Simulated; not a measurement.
Relaxed YN (rock salt):

```
CELL_PARAMETERS angstrom
      0.00000     4.89567     4.89567
      2.44784     0.00000     2.44784
      2.44784     2.44784     0.00000
ATOMIC_POSITIONS crystal
  N  0.00000 0.00000 0.00000
  N  0.50000 0.00000 0.00000
  Y  0.25000 0.50000 0.50000
  Y  0.75000 0.50000 0.50000
```

The atoms are displaced by Q × the pattern below (from a DFPT mode at L = (0.5, 0.0, 0.0), largest move 1; Q in Å), at fixed cell. (q is in reciprocal vectors of the primitive cell; the cell shown is doubled to hold the pattern.)

| atom | x | y | z |
|---|---|---|---|
| Y3 | 0.577 | -0.577 | -0.577 |
| Y4 | -0.577 | 0.577 | 0.577 |

Atoms not listed stay in place.

Computed with r2SCAN (plane waves to 500 eV, PAW, scalar-relativistic). k mesh 6×12×12 (Γ-centred), Fermi-Dirac smearing 0.05 eV. YN is run without spin polarisation. YN was relaxed with its symmetry unable to fall.

```csv
Q (Å),−dE/dQ from forces (eV/Å)
-0.180,10.953
-0.150,9.249
-0.120,7.475
-0.090,5.648
-0.060,3.785
-0.030,1.898
0.000,0.000
0.030,-1.898
0.060,-3.785
0.090,-5.648
0.120,-7.475
0.150,-9.249
0.180,-10.953
```

Q: What harmonic wavenumber does the curvature at Q = 0 give?

A: 311 cm⁻¹. E″ = 63.33 eV/Å², M = Σ mᵢ|uᵢ|² = 177.8 u, ν̃ = 521.5·√(|E″|/M).

(For displaced atoms, the force is minus the slope of the energy, and its curvature is a force constant, which sets phonon frequencies.)
